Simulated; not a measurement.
Given:

AgI:
```cif
data_Ag4I4
_chemical_formula_sum 'Ag4 I4'
_space_group_name_H-M_alt 'Fm-3m'
_space_group_IT_number 225
_space_group_name_Hall '-F 4 2 3'
_cell_length_a 5.98547
_cell_length_b 5.98547
_cell_length_c 5.98547
_cell_angle_alpha 90.000
_cell_angle_beta 90.000
_cell_angle_gamma 90.000
loop_
_atom_site_label
_atom_site_type_symbol
_atom_site_symmetry_multiplicity
_atom_site_Wyckoff_symbol
_atom_site_fract_x
_atom_site_fract_y
_atom_site_fract_z
_atom_site_occupancy
Ag1 Ag 4 a 0.00000 0.00000 0.00000 1
I1 I 4 b 0.50000 0.50000 0.50000 1
```
(The calculation used a cell of 2 atoms; values per cell refer to that cell.)

This is the PBEsol-relaxed structure.

**Question.** All from plane-wave PAW PBEsol, unless another level is named. Predict the Young's modulus.

**Answer.** 38.2 GPa.

**Question.** Predict the elastic constants (relaxed ions, GPa).

**Answer.** C11 = 74.0, C12 = 33.5, C44 = 10.9.

This is a known high-pressure phase of the composition, computed here at zero pressure and temperature. The cell was relaxed with PBEsol under the symmetry of its start; its stability against distortions is not shown here. No spin polarisation was allowed. Scalar-relativistic: spin–orbit coupling is off unless named, which matters more the heavier the elements.

Potentials: the earlier of the program's two PAW sets. The files were generated under PBE; for other functionals the program regenerates the frozen cores, and for LDA and PBEsol the local potential too.
